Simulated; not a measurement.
## RaCu, relaxed from a CuAu-type start to space group Pm-3m (read at 0.02 Å)

Computed with an electronic-structure code (plane waves, PAW, 600 eV cutoff): PBEsol, scalar-relativistic, no spin polarisation, 8×8×8 k-mesh, Gaussian smearing of 0.05 eV. The datasets are the program's generated set soft_2.

```yaml
crystal:
  lattice:
    - [3.96526, 0.00000, 0.00000]
    - [0.00000, 3.96526, 0.00000]
    - [0.00000, 0.00000, 3.95735]
  atoms:
    - { symbol: Ra, position: [0.00000, 0.00000, 0.00000] }
    - { symbol: Cu, position: [0.50000, 0.50000, 0.50000] }
```

The structure was built from a prototype; whether the compound forms in it isn't claimed.

The cell is relaxed to zero pressure at this level.

The cell has space group Pm-3m (read at 0.01 Å). In it the stress is -0.02, -0.02, 0.04, 0.00, 0.00, 0.00 GPa and the largest force component 0.000 eV/Å. Each change below starts from this cell, without further relaxation. Stress is in GPa, positive in compression, in the order xx, yy, zz, yz, xz, xy; energies are counted from the cell above and are free energies with the smearing's entropy, which match forces and stress in a metal.

What happens when atom 2 (Cu) is moved by 0.12 Å along x?

The energy changes by 10.7 meV per cell, and the force on it along the shift is -0.177 eV/Å (−F/u = 1.48 eV/Å²). Stress: 0.01, 0.07, 0.13, 0.00, 0.00, 0.00.
```tsv
atom	Fx (eV/Å)	Fy	Fz
Ra1	0.177	0.000	0.000
Cu2	-0.177	0.000	0.000
```
In a harmonic crystal the energy would rise by −½F·u = ½ × 1.48 × 0.12² eV = 10.6 meV, which matches.

What stress follows from an engineering strain of 3 % in yz, atoms carried along?

0.00, -0.02, 0.04, -0.16, 0.00, 0.00 GPa; the energy changes by 0.9 meV per cell. So small a shear stiffness is near an instability, and in a metal within what the mesh can shift.
The change of the stress over the strain gives a clamped-atom stiffness of about 5.3 GPa for this component.

Spin–orbit coupling, which matters for such heavy elements, is left out.

Run times: 3 timed runs behind this (PBEsol single point; inputs of 2 atoms) needed 10 to 14 s of wall time each, on 4 threads (processor not recorded). The program was a development build.
